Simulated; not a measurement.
Phonons of a relaxed structure of Cu by density-functional perturbation theory (low response-accuracy setting, no LO–TO term) at Γ and zone-boundary points with q components 0 or ½ of the primitive reciprocal vectors. Computed with r2SCAN (plane waves to 500 eV, PAW, scalar-relativistic). Γ-centred k-mesh 22×22×22, Fermi–Dirac smearing 0.05 eV. The values are rounded to 5 cm⁻¹.

```xyz
1
Lattice="0.0000 1.7895 1.7895 1.7895 0.0000 1.7895 1.7895 1.7895 0.0000" Properties=species:S:1:pos:R:3 pbc="T T T"
Cu     1.7895     1.7895     1.7895
```

Space group Fm-3m (No. 225), fcc (Cu type).

| q | wavenumbers (cm⁻¹; i marks imaginary) |
|---|---|
| Γ | 0 (×3) |
| L (½, 0, 0) | 120 (×2), 260 |
| X (½, ½, 0) | 180 (×2), 255 |

No instability shows at these points (nothing beyond 15i cm⁻¹, the threshold used here). Other wavevectors were not sampled, so this does not prove stability.

No spin polarisation in the result.
